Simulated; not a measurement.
GaSb in space group Immm (No. 71; Ga on 2a, Sb on 2c), PBEsol in a plane-wave PAW code, all energies at zero smearing, with the estimated change up to a 700 eV cutoff added, with one set of potentials and settings (totals compare only within such a set). Cell of 2 atoms (1 Ga, 1 Sb): -10151.344 eV.

```
element            reference phase  E (eV/atom)
-------  -------------------------  -----------
Ga       Cmce, 4 atoms in the cell   -3743.2073
Sb       R-3m, 2 atoms in the cell   -6408.1643
```

Formation energy per atom, worked out: (-10151.344 − 1×(-3743.2073) − 1×(-6408.1643))/2 = 0.014 eV/atom (1 kJ per mol of atoms), at 0 K, without zero-point energy or fitted corrections.

The first step of the workflow began from a Materials Project structure, measured or hypothetical; the Crystallography Open Database copy checked does not list it. It is not the phase usual at ambient conditions (space group No. 216). The cell was relaxed with PBEsol under the symmetry of its start; of distortions, only those at the zone centre were tested, and some modes there are weakly imaginary. The references are the lowest solids computed at this level, not always the standard phases. Scalar-relativistic: spin–orbit coupling is off unless named, which matters more the heavier the elements.

Potentials: the earlier of the program's two PAW sets. The files were generated under PBE; for other functionals the program regenerates the frozen cores, and for LDA and PBEsol the local potential too.
